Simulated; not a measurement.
## Property card for LaC

LaC:
```xyz
2
Lattice="0.0000 2.6748 2.6748 2.6748 0.0000 2.6748 2.6748 2.6748 0.0000" Properties=species:S:1:pos:R:3 pbc="T T T"
La     0.0000     0.0000     0.0000
C      2.6748     2.6748     2.6748
```

Space group Fm-3m (No. 225), rock salt; conventional cell a = 5.350 Å, b = 5.350 Å, c = 5.350 Å, α = 90.00°, β = 90.00°, γ = 90.00°.

Method: PBEsol (plane waves, PAW). Geometry: relaxed at this level of theory. Other levels are named where they apply.

### Cell and energy

```json
{
  "volume_per_atom": "19.14 Å³",
  "density": "6.55 g/cm³",
  "Formation energy from the elements (no fitted shifts)": "0.40 eV/atom"
}
```

### Electronic structure

```json
{
 "electronic_character": "metallic (no gap)",
 "Density of states at the Fermi level": "1.8 states/eV per atom (mean over ±0.08 eV)",
 "Gap with spin–orbit coupling": "none (metallic)"
}
```

### Mechanics

```json
{
 "Bulk modulus (Birch–Murnaghan fit)": "873 kbar",
 "Pressure derivative B′": "3.9",
 "Elastic constants (relaxed ions, GPa)": "C11 = 33.9, C12 = 116, C44 = 44.2",
 "mechanical_stability": "unstable (C has a negative eigenvalue)"
}
```

### Phonons

```json
{
  "zone_centre_stability": "unstable, softest mode 160i cm⁻¹"
}
```

The start of the workflow was typed in or built on a structure type; neither database checked (COD, Materials Project) lists it. Whether it is the stable phase at ambient conditions was not checked. The PBEsol relaxation kept the symmetry of its start. Its formation energy is positive at this level, so the cell may be metastable or incomplete. As this level gives no gap, shear constants depend on the k-mesh and smearing (Fermi–Dirac, 0.1 eV here). As this level gives no gap, phonon frequencies hold no LO–TO term and depend on the k-mesh and smearing (Fermi–Dirac, 0.1 eV here). On the denser mesh and wider smearing of the elastic run this cell carries a stress of 0.4 GPa. The references are the lowest solids computed at this level, not always the standard phases. Scalar-relativistic: spin–orbit coupling is off unless named, which matters more the heavier the elements.

Potentials: the earlier of the program's two PAW sets. The files were generated under PBE; for other functionals the program regenerates the frozen cores, and for LDA and PBEsol the local potential too.
